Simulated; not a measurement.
An input:

Input:
```yaml
crystal:
  lattice:
    - [4.0662916824, 0.0, 0.0]
    - [-2.0331458412, 3.5215118961, 0.0]
    - [0.0, 0.0, 5.1304464396]
  atoms:
    - { symbol: Se, position: [0.2473243341, 0.0, 0.8333333333] }
    - { symbol: Se, position: [0.0, 0.2473243341, 0.1666666667] }
    - { symbol: Se, position: [0.7526756659, 0.7526756659, 0.5] }
kpoints:
  mp_grid: { grid: [8, 8, 6] }
  band_path:
    path:
      - [[0.0, 0.0, 0.0], [0.5, 0.0, 0.0], [0.3333333333, 0.3333333333, 0.0], [0.0, 0.0, 0.0], [0.0, 0.0, 0.5], [0.5, 0.0, 0.5], [0.3333333333, 0.3333333333, 0.5], [0.0, 0.0, 0.5]]  # Γ-M-K-Γ-A-L-H-A
      - [[0.5, 0.0, 0.5], [0.5, 0.0, 0.0]]  # L-M
      - [[0.3333333333, 0.3333333333, 0.5], [0.3333333333, 0.3333333333, 0.0]]  # H-K
      - [VBM, CBM]
    npoints: 12
basis: { xc_grid: 2 }
hamiltonian:
  xc: pbe
  dispersion: d3bj
  pseudopotentials: { kind: paw }
scf:
  n_extra_bands: 8
  convergence: { dr2_threshold: 0.0000000001 }
  occupations: { method: fixed }
checkpoint: { write: static.run }
output:
  forces: true
  stress: true
  eigenvalues: true
  cutoff_correction: 700 eV
  dos:
    e_range: [-15.0, 12.0]
    de: 0.05
    nscf_kmesh: { grid: [12, 12, 8] }
    projected: { site_lists: { cell: [Se] } }
```

Question: How many symmetry operations and irreducible k-points will the run report?

Answer: 6 operations, 50 of 384 k-points.

Question: With a cutoff of 420 eV, how many plane waves at Γ?

Answer: 1421.

It took roughly 80 core-seconds on shared server cores.

Space group P3_121 (trigonal Se type). Symmetry was held in the PBE+D3(BJ) relaxation.

Potentials: the later of the program's two PAW sets.

The program is a plane-wave DFT code.
